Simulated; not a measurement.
BeTe (zinc blende, F-43m) at seven volumes, plane-wave PAW HSE06, scaled uniformly. One row is withheld.

```tsv
V (Å³/atom)	P (GPa)	gap on the k-mesh (eV)
20.314	6.89	2.40
20.984	4.24	2.49
21.654	?	?
22.324	-0.01	2.66
22.993	-1.70	2.73
23.663	-3.16	2.80
24.333	-4.42	2.86
```

Q: Fit the shown pressures and predict the withheld one.

A: Third-order Birch–Murnaghan: P = (3/2)B₀(x^(7/2) − x^(5/2))[1 + (3/4)(B′ − 4)(x − 1)] with x = (V₀/V)^(2/3). Least squares on the six rows gives V₀ = 22.321 Å³/atom, B₀ = 60.73 GPa, B′ = 3.95. At V = 21.654, x = 1.0204 and P = 1.96 GPa. The run itself gave 1.96 GPa.

Q: Do the same for the gap.

A: A parabola in y = ln(V/V₀) gives E_g = 2.66 + (2.5)y + (-2)y² eV; at y = -0.0303 that is 2.58 eV. The run gave 2.58 eV.

Symmetry was held in the HSE06 relaxation. Spin–orbit coupling is left out wherever it is not named.

Potentials: the earlier of the program's two PAW sets. The files were generated under PBE; for other functionals the program regenerates the frozen cores, and for LDA and PBEsol the local potential too.
